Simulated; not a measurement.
**Energy ranking of InSbO4 structures**

The calculation used an electronic-structure code, DFT PBE, scalar-relativistic, plane waves, PAW. All cells share a 420 eV cutoff and Γ-centred k meshes spaced at most about 0.3 Å⁻¹ (about 0.25 or finer for metals, 2π included). No spin polarisation.

The zero of energy is the elements' standard structures at the same level (O₂ as a molecule); no fitted shifts are applied.

All energies are static (0 K, no zero-point motion). Larger cells and other orderings weren't all tried, so the list isn't exhaustive. No dispersion correction is applied, so the spacing and binding between layers, chains or molecules are poorly described (P6/mmm), and this can change margins and order among such cells. Spin–orbit coupling, which can matter for Sb, is left out. Kohn–Sham gaps at this level usually fall short of measured ones. The missing spin–orbit coupling can work the other way here. The zero gap of Cmmm at 12.5 Å³/atom, P6/mmm, I4/mmm may come from the functional, which often closes small gaps.

Invented guesses and database cells were relaxed alike, and ends that match in structure were merged. ΔE counts from the first row. Coordination counts O atoms around In and Sb (those within 1.25 times the shortest such distance or 1.15 times the sum of covalent radii, 1.27 where that leaves under three; the shortest distance is added where it exceeds 1.18 times the sum of covalent radii). The ends were matched against large subsets of the Crystallography Open Database and the Materials Project, so a missing match doesn't prove that a structure is unreported.

```tsv
#	reached from	type and space group	atoms	Å³/atom	coordination	ΔE (meV/atom)	gap on mesh (eV)	in databases
1	a Materials Project cell	P2_1/c (No. 14)	24	12.5	In 6, Sb 6	0	0.88	Materials Project
2	AlWO4 type (Cmmm)	Cmmm (No. 65)	6	12.8	In 6, Sb 6	6	0.40	no match
3	DyAlNi4 type (Cmmm)	Cmmm (No. 65)	6	12.5	In 2, Sb 8	834	0.00	no match
4	random cell	P6/mmm (No. 191)	6	22.8	In 6, Sb 6	1351	0.00	no match
5	DyBeCu4 type (P-6m2)	P-6m2 (No. 187)	6	15.5	In 15 from 3.4 Å, Sb 6	1564	0.00	no match
6	random cell	I4/mmm (No. 139)	6	14.1	In 4, Sb 4	1585	0.00	no match
```

The lowest: Space group P2_1/c (No. 14), monoclinic, a = 7.623 Å, b = 5.315 Å, c = 7.538 Å, β = 101.1°. Around In lie 5 O at 2.11–2.23 Å and 1 O at 2.40 Å; around Sb lie 6 O at 1.98–2.07 Å; around O on its first site lie 1 Sb at 1.98 Å and 2 In at 2.11–2.22 Å; O on its second site is surrounded by 1 Sb at 2.00 Å and 2 In at 2.14–2.15 Å; around O on its third site lie 2 Sb at 2.02–2.07 Å and 1 In at 2.23 Å; 1 more site not described. Its energy over the elements is −1.438 eV/atom. Whether it is stable depends on the other phases of the system, which aren't compared here. Materials Project cells can be hypothetical, and an observed structure of this formula, if there is one, may be missing.

```cif
data_structure
_symmetry_space_group_name_H-M 'P 1'
_symmetry_Int_Tables_number 1
_cell_length_a 7.6230
_cell_length_b 5.3151
_cell_length_c 7.5384
_cell_angle_alpha 90.000
_cell_angle_beta 101.129
_cell_angle_gamma 90.000
_cell_volume 299.69
loop_
_atom_site_label
_atom_site_type_symbol
_atom_site_fract_x
_atom_site_fract_y
_atom_site_fract_z
_atom_site_occupancy
In1 In 0.84151 0.74365 0.64339 1
In2 In 0.15849 0.25635 0.35661 1
In3 In 0.15849 0.24365 0.85661 1
In4 In 0.84151 0.75635 0.14339 1
Sb1 Sb 0.66907 0.24901 0.81485 1
Sb2 Sb 0.33093 0.75099 0.18515 1
Sb3 Sb 0.33093 0.74901 0.68515 1
Sb4 Sb 0.66907 0.25099 0.31485 1
O1 O 0.80820 0.55563 0.89702 1
O2 O 0.19180 0.44438 0.10298 1
O3 O 0.19180 0.05563 0.60298 1
O4 O 0.80820 0.94437 0.39702 1
O5 O 0.89996 0.07010 0.81396 1
O6 O 0.10004 0.92990 0.18604 1
O7 O 0.10004 0.57010 0.68604 1
O8 O 0.89996 0.42990 0.31396 1
O9 O 0.67869 0.39800 0.56371 1
O10 O 0.32131 0.60199 0.43629 1
O11 O 0.32131 0.89801 0.93629 1
O12 O 0.67869 0.10200 0.06371 1
O13 O 0.43332 0.42364 0.80675 1
O14 O 0.56668 0.57636 0.19325 1
O15 O 0.56668 0.92364 0.69325 1
O16 O 0.43332 0.07636 0.30675 1
```

The second: Space group Cmmm (No. 65), orthorhombic, a = 6.734 Å, b = 7.087 Å, c = 3.227 Å. In is surrounded by 6 O at 2.13–2.25 Å; Sb has 6 O at 1.97–2.07 Å; O on a site of symmetry 2mm is surrounded by 1 Sb at 1.97 Å and 2 In at 2.13 Å; around O on a site of symmetry m2m lie 2 Sb at 2.07 Å and 1 In at 2.25 Å. Counting O atoms around In and Sb, the first and the second both have In 6, Sb 6. Shaken at random and relaxed again, row 2 came back. Cells without such a test can be saddle points. Some structure types and database cells were kept out of the candidates from the start, so a known form may be missing.
